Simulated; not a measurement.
SnS2:
```cif
data_S2Sn
_chemical_formula_sum 'Sn1 S2'
_space_group_name_H-M_alt 'P 1'
_space_group_IT_number 1
_cell_length_a 3.66271
_cell_length_b 3.66271
_cell_length_c 6.00770
_cell_angle_alpha 90.000
_cell_angle_beta 90.000
_cell_angle_gamma 120.000
loop_
_space_group_symop_operation_xyz
  'x, y, z'
loop_
_atom_site_label
_atom_site_type_symbol
_atom_site_fract_x
_atom_site_fract_y
_atom_site_fract_z
_atom_site_occupancy
Sn1 Sn 0.00000 0.00000 0.00000 1
S1 S 0.33333 0.66667 0.24334 1
S2 S 0.66667 0.33333 0.75666 1
```

Relaxed with r²SCAN+D4.

Q: Which orbitals make up the states near the band edges at the r²SCAN+D4 level (PAW)?

A: Top 1 eV of the valence band: S 3p 96 %. Bottom 1 eV of the conduction band: S 3p 53 %, Sn 5s 37 %, outside the projected shells 6 %. Projections are on Löwdin-orthogonalised atomic valence shells; empty p or d shells of many metals are not among them.

Q: Tabulate the density of states.

A: States/eV per cell of 3 atoms, in 0.25 eV bins, energy from the valence-band maximum.

| E (eV) | total | S 3p | Sn 5p | Sn 5s |
|---|---|---|---|---|
| -7.85 | 0.00 | 0.00 | 0.00 | 0.00 |
| -7.60 | 0.00 | 0.00 | 0.00 | 0.00 |
| -7.35 | 0.00 | 0.00 | 0.00 | 0.00 |
| -7.10 | 0.89 | 0.35 | 0.00 | 0.50 |
| -6.85 | 1.84 | 0.74 | 0.00 | 0.92 |
| -6.60 | 0.98 | 0.39 | 0.01 | 0.46 |
| -6.35 | 0.74 | 0.29 | 0.01 | 0.33 |
| -6.10 | 0.64 | 0.25 | 0.01 | 0.28 |
| -5.85 | 0.60 | 0.23 | 0.00 | 0.24 |
| -5.60 | 0.66 | 0.26 | 0.00 | 0.24 |
| -5.35 | 0.87 | 0.40 | 0.00 | 0.25 |
| -5.10 | 0.44 | 0.19 | 0.00 | 0.12 |
| -4.85 | 0.26 | 0.11 | 0.00 | 0.07 |
| -4.60 | 0.66 | 0.39 | 0.19 | 0.02 |
| -4.35 | 1.55 | 0.97 | 0.48 | 0.00 |
| -4.10 | 1.93 | 1.24 | 0.58 | 0.00 |
| -3.85 | 1.23 | 0.81 | 0.34 | 0.00 |
| -3.60 | 1.15 | 0.78 | 0.28 | 0.01 |
| -3.35 | 1.41 | 0.97 | 0.33 | 0.01 |
| -3.10 | 1.67 | 1.17 | 0.38 | 0.02 |
| -2.85 | 1.85 | 1.34 | 0.41 | 0.02 |
| -2.60 | 2.65 | 1.98 | 0.54 | 0.02 |
| -2.35 | 2.49 | 1.89 | 0.46 | 0.02 |
| -2.10 | 2.06 | 1.60 | 0.34 | 0.01 |
| -1.85 | 1.75 | 1.40 | 0.26 | 0.01 |
| -1.60 | 1.25 | 1.04 | 0.16 | 0.01 |
| -1.35 | 1.69 | 1.49 | 0.14 | 0.01 |
| -1.10 | 2.16 | 1.96 | 0.13 | 0.01 |
| -0.85 | 3.43 | 3.19 | 0.13 | 0.01 |
| -0.60 | 3.48 | 3.31 | 0.07 | 0.01 |
| -0.35 | 5.87 | 5.70 | 0.04 | 0.01 |
| -0.10 | 1.83 | 1.78 | 0.01 | 0.00 |
| 0.15 | 0.00 | 0.00 | 0.00 | 0.00 |
| 0.40 | 0.00 | 0.00 | 0.00 | 0.00 |
| 0.65 | 0.00 | 0.00 | 0.00 | 0.00 |
| 0.90 | 0.00 | 0.00 | 0.00 | 0.00 |
| 1.15 | 0.00 | 0.00 | 0.00 | 0.00 |
| 1.40 | 0.00 | 0.00 | 0.00 | 0.00 |
| 1.65 | 0.00 | 0.00 | 0.00 | 0.00 |
| 1.90 | 0.26 | 0.14 | 0.00 | 0.10 |
| 2.15 | 0.81 | 0.42 | 0.02 | 0.30 |
| 2.40 | 0.95 | 0.50 | 0.03 | 0.35 |
| 2.65 | 1.60 | 0.87 | 0.04 | 0.58 |
| 2.90 | 1.77 | 0.96 | 0.06 | 0.66 |
| 3.15 | 1.86 | 0.98 | 0.07 | 0.71 |
| 3.40 | 0.74 | 0.37 | 0.03 | 0.29 |
| 3.65 | 0.00 | 0.00 | 0.00 | 0.00 |
| 3.90 | 0.00 | 0.00 | 0.00 | 0.00 |
| 4.15 | 0.00 | 0.00 | 0.00 | 0.00 |
| 4.40 | 0.10 | 0.00 | 0.06 | 0.00 |
| 4.65 | 0.18 | 0.01 | 0.11 | 0.00 |
| 4.90 | 0.23 | 0.02 | 0.14 | 0.00 |
| 5.15 | 0.67 | 0.09 | 0.39 | 0.00 |
| 5.40 | 1.74 | 0.29 | 0.95 | 0.01 |
| 5.65 | 1.83 | 0.33 | 1.05 | 0.01 |
| 5.90 | 2.20 | 0.44 | 1.30 | 0.01 |
| 6.15 | 1.76 | 0.38 | 1.01 | 0.00 |
| 6.40 | 2.06 | 0.47 | 1.05 | 0.00 |
| 6.65 | 4.21 | 0.88 | 1.82 | 0.01 |

Space group P-3m1 (CdI2 type). The cell was relaxed with r²SCAN+D4 under the symmetry of its start; of distortions, only those at the zone centre were tested. Scalar-relativistic: spin–orbit coupling is off unless named, which matters more the heavier the elements.

Potentials: the later of the program's two PAW sets.
